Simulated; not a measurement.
SiO₂:
```xyz
6
Lattice="0.0000 3.6891 3.6891 3.6891 0.0000 3.6891 3.6891 3.6891 0.0000" Properties=species:S:1:pos:R:3 pbc="T T T"
Si     5.5336     5.5336     5.5336
Si     3.6891     3.6891     3.6891
O      2.7668     2.7668     4.6114
O      2.7668     4.6114     2.7668
O      4.6114     4.6114     4.6114
O      4.6114     2.7668     2.7668
```

This is the LDA-relaxed structure.

### Question
All from plane-wave PAW LDA, unless another level is named. Predict the band gap.

### Answer
5.33 eV (smallest direct gap 5.33 eV).

### Question
Next, the formation energy from the elements (no fitted shifts)?

### Answer
-2.90 eV/atom.

### Question
And the electron effective mass?

### Answer
0.61 mₑ (isotropic).

### Question
Give the valence-band maximum.

### Answer
at L.

### Question
What about the conduction-band minimum?

### Answer
at Γ.

### Question
Give the weight of the valence-edge state by species (Voronoi cells).

### Answer
O 98 %, Si 2 %.

Space group Fd-3m. This is a known high-temperature phase of the composition, computed here at zero pressure and temperature. The cell was relaxed with LDA under the symmetry of its start. At this level the phase is dynamically unstable (imaginary phonons). The references are the lowest solids computed at this level, not always the standard phases (solids in place of the gases).

Potentials: the later of the program's two PAW sets.
